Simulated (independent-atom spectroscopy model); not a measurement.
## Angle-resolved photoemission from 4.9 nm Sn on SiC

Simulated: angle-resolved photoelectron peak ratio of a uniform film on a substrate, with effective attenuation lengths from TPP-2M inelastic mean free paths (nominal band gaps) corrected for elastic scattering by the single-scattering albedo, Dirac-Hartree-Slater cross sections, magic-angle geometry in the dipole approximation. Angles are from the surface normal. Film Sn (6.56 g/cm³) on SiC (3.21 g/cm³), photon energy 1253.6 eV, peaks Sn 3d5/2 (film) and C 1s (substrate).

Attenuation lengths: 1.50 nm for the film peak in the film, 1.81 nm for the substrate peak in the film and 1.93 nm in the substrate.

The ratio is R = R∞·[1 − exp(−d/(L_f cos θ))]/exp(−d/(L_s cos θ)), with L_f and L_s the first two lengths and R∞ = 7.758 the ratio of the bulk signals, which holds the third.

| emission angle (°) | film/substrate ratio |
| --- | --- |
| 0 | 112 |
| 10 | 117 |
| 20 | 134 |
| 30 | 173 |
| 40 | 262 |
